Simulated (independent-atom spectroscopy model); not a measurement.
HfSi: electron backscattering and penetration

Material: HfSi, density 10.11 g/cm³ (from a cell in the Crystallography Open Database). Monte Carlo simulation with 6000 electron tracks, free-atom Dirac elastic cross sections and the Joy-Luo stopping power; no straggling, secondaries or channelling.

Input settings:

```yaml
task: "sem"
elements: ["Hf", "Si"]
counts: [1, 1]
density: 10.11   # g/cm^3
beam_energy: [3, 7, 50]   # keV
tilt: 0   # deg
```

Beam tilt 0° from the normal.

| beam (keV) | backscatter coefficient | mean exit energy / beam energy | depth holding 99 % of tracks (nm) | median deposition depth (nm) | radius holding 90 % of exits (nm) |
| --- | --- | --- | --- | --- | --- |
| 3 | 0.39 | 0.72 | 60 | 17 | 27 |
| 7 | 0.41 | 0.74 | 190 | 57 | 99 |
| 50 | 0.45 | 0.75 | 4200 | 1200 | 2200 |

Run: 2.0 s of CPU time on 1 thread of Intel(R) Xeon(R) Processor @ 2.60GHz (shared host), peak memory 0.87 GiB.
